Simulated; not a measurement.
**Data sheet: InIr3N (DFT)**

InIr₃N:
Space group Pm-3m (No. 221); a = b = c = 4.112 Å, α = β = γ = 90.00°

```json
[
 {"atom": "In", "site": "1a", "symmetry": "m-3m", "x": "0.0000", "y": "0.0000", "z": "0.0000"},
 {"atom": "Ir", "site": "3c", "symmetry": "4/mm.m", "x": "0.0000", "y": "0.5000", "z": "0.5000"},
 {"atom": "N", "site": "1b", "symmetry": "m-3m", "x": "0.5000", "y": "0.5000", "z": "0.5000"}
]
```

Space group Pm-3m (No. 221), anti-perovskite; conventional cell a = 4.112 Å, b = 4.112 Å, c = 4.112 Å, α = 90.00°, β = 90.00°, γ = 90.00°.

Method: the unnamed program at the PBEsol level (PAW). Structure relaxed to zero pressure with the same functional. Other levels are named where they apply.

### Cell and energy

| Quantity | Value |
|---|---|
| Volume per atom | 13.90 Å³ |
| Density | 16.85 g/cm³ |
| Formation energy from the elements (no fitted shifts) | 0.51 eV/atom |

### Electronic structure

| Property | Value |
|---|---|
| Electronic character | metallic (no gap) |
| Density of states at the Fermi level | 0.90 states/eV per atom (mean over ±0.08 eV) |
| Gap with spin–orbit coupling | none (metallic) |

### Magnetism

| Quantity | Value |
|---|---|
| Magnetic order | non-magnetic (starting moments vanished) |

### Mechanics

| Item | Value |
|---|---|
| Bulk modulus (Birch–Murnaghan fit) | 2660 kbar |
| Pressure derivative B′ | 4.9 |
| Elastic constants (relaxed ions, GPa) | C11 = 347, C12 = 226, C44 = 31.6 |
| Mechanical stability | stable (all eigenvalues of C positive) |
| Hill bulk and shear moduli | 267 and 41.2 GPa |
| Young's modulus | 117 GPa |
| Poisson's ratio | 0.43 |
| Debye temperature from the elastic constants | 220 K |

### Phonons

| Quantity | Value |
|---|---|
| Highest zone-centre frequency | 245 cm^-1 |
| Zone-centre stability | unstable, softest mode 157i cm⁻¹ |

The start of the workflow was typed in or built on a structure type; neither database checked (COD, Materials Project) lists it. Its standing as an ambient phase is unchecked. Symmetry was held in the PBEsol relaxation. The workflow began spin-polarised and lost its moments. Its formation energy is positive at this level, so the cell may be metastable or incomplete. As this level gives no gap, shear constants depend on the k-mesh and smearing (Fermi–Dirac, 0.1 eV here). As this level gives no gap, phonon frequencies hold no LO–TO term and depend on the k-mesh and smearing (Fermi–Dirac, 0.1 eV here). On the denser mesh and wider smearing of the elastic run this cell carries a stress of 0.3 GPa. The references are the lowest solids computed at this level, not always the standard phases (solids in place of the gases). Scalar-relativistic: spin–orbit coupling is off unless named, which matters more the heavier the elements.

Potentials: the later of the program's two PAW sets.
